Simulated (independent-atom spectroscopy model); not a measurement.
KCr₅Te₈: ion backscattering

Material: KCr₅Te₈, density 5.702 g/cm³ (from a DFT-relaxed cell). Simulated ion backscattering from a thin film (Rutherford cross sections with L'Ecuyer screening, mean atomic weights, no energy loss or resonances); ideal resolution, and atoms about as light as the ion give no peak.

Input settings:

```yaml
task: "rbs"
elements: ["K", "Cr", "Te"]
counts: [1, 5, 8]
density: 5.702   # g/cm^3
ion: "He"
ion_energy: 1.5   # MeV
scattering_angle: 160   # deg
```

Conditions: 1.5 MeV ⁴He ions, scattering angle 160°.

| energy (keV) | assignment | relative intensity | kinematic factor | cross section (b/sr) |
| --- | --- | --- | --- | --- |
| 1007 | K | 1.7 | 0.6713 | 0.864 |
| 1112 | Cr | 13.3 | 0.7414 | 1.39 |
| 1328 | Te | 100.0 | 0.8854 | 6.52 |

Question: How do the shares of the listed intensity compare with the atomic fractions?

Answer: Te: 87.0 % of the intensity, 57.1 % of the atoms; Cr: 11.6 % of the intensity, 35.7 % of the atoms; K: 1.4 % of the intensity, 7.1 % of the atoms. The Rutherford cross section grows roughly as Z².
